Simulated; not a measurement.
CsGdS₂ (R-3m), the program, DFT, LDA, all-electron PAW with datasets made for the crystal, scalar-relativistic.

Command: `dft run input.yaml --threads 2 --pin off --max-ram 6144MiB --backend cpu --events-out ev --progress --plain --runs-dir out`

```yaml
crystal:
  lattice:
    - [2.05862, 1.1885448112, 8.0136]
    - [-2.05862, 1.1885448112, 8.0136]
    - [0.0, -2.3770896223, 8.0136]
  atoms:
    - { symbol: Cs, position: [0.0, 0.0, 0.0] }
    - { symbol: Gd, position: [0.5, 0.5, 0.5], spin: 6.9, spin_axis: [1.0, 0.0, 0.0] }
    - { symbol: S, position: [0.2336, 0.2336, 0.2336] }
    - { symbol: S, position: [0.7664, 0.7664, 0.7664] }
magnetization:
  noncollinear: true
  spin_spiral: { q: [0.1875, 0.0, 0.1875] }
kpoints:
  mp_grid: { grid: [8, 8, 8] }
scf:
  occupations: { method: fermi_dirac, width: 0.05 }
hamiltonian:
  xc: lda
  pseudopotentials: { kind: all_electron, datasets: crystal }
output:
  eigenvalues: false
```

**Question.** How does this run end?

**Answer.** The input was rejected before any iteration. Datasets made for the crystal don't serve non-collinear moments.
```
Error: hamiltonian.pseudopotentials.datasets: crystal, beside a feature not held to (magnetization.noncollinear: true (seeded moments / magnetic spinor_matrix: blocks outside magnetic_configurations: / constraints / a magnetic field); magnetization.noncollinear: true (starting moments on no common axis / none beside spinor_matrix: blocks / a magnetic field across the moments / constraints lacking a seeded axis / a spin spiral); magnetization.spin_spiral) — the datasets of this kind: all_electron run are made for its crystal, and no such run has been held to what stands beside, or a reason given rules it out; change each as told or leave it out, or set another kind (and leave the keys of all_electron out)
```

Timing: the run behind this (4 atoms in its input) lasted 0.44 s of wall time on 2 threads of Arm Neoverse V2, with a peak memory of 0.2 GiB. The host was shared, and the program was a development build.
